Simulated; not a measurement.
Si2Ni:
Space group P-3m1 (No. 164); a = b = 2.847 Å, c = 5.292 Å, α = β = 90.00°, γ = 120.00°

```json
[
 {"atom": "Ni", "site": "1a", "symmetry": "-3m.", "x": "0.0000", "y": "0.0000", "z": "0.0000"},
 {"atom": "Si", "site": "2d", "symmetry": "3m.", "x": "0.3333", "y": "0.6667", "z": "0.3155"}
]
```

Relaxed at zero pressure with the unnamed program at the PBEsol level (PAW).

Problem. The volume is raised by 3 % and shape and atoms relax at that volume. What pressure results, and how do the axes share the change?

Solution. -3.8 GPa; a 1.4 %, b 1.4 %, c 0.2 %; the energy rises by 4 meV/atom.

Problem. Give the new structure.

Solution. 
Space group P-3m1 (No. 164); a = 2.887 Å, b = 2.887 Å, c = 5.302 Å, α = 90.00°, β = 90.00°, γ = 120.00°

```csv
atom,site,symmetry,x,y,z
Ni,1a,-3m.,0.0000,0.0000,0.0000
Si,2d,3m.,0.3333,0.6667,0.3141
```

The phase is kept; no other phase was compared at this pressure.

The start of the workflow was typed in or built on a structure type; neither database checked (COD, Materials Project) lists it. It is not the phase usual at ambient conditions (space group No. 225). The cell was relaxed with PBEsol under the symmetry of its start; whether a distortion lowers the energy is not shown. The workflow began spin-polarised and lost its moments. The volume moved by -27 % from the start of the relaxation.

Potentials: the earlier of the program's two PAW sets. The files were generated under PBE; for other functionals the program regenerates the frozen cores, and for LDA and PBEsol the local potential too.
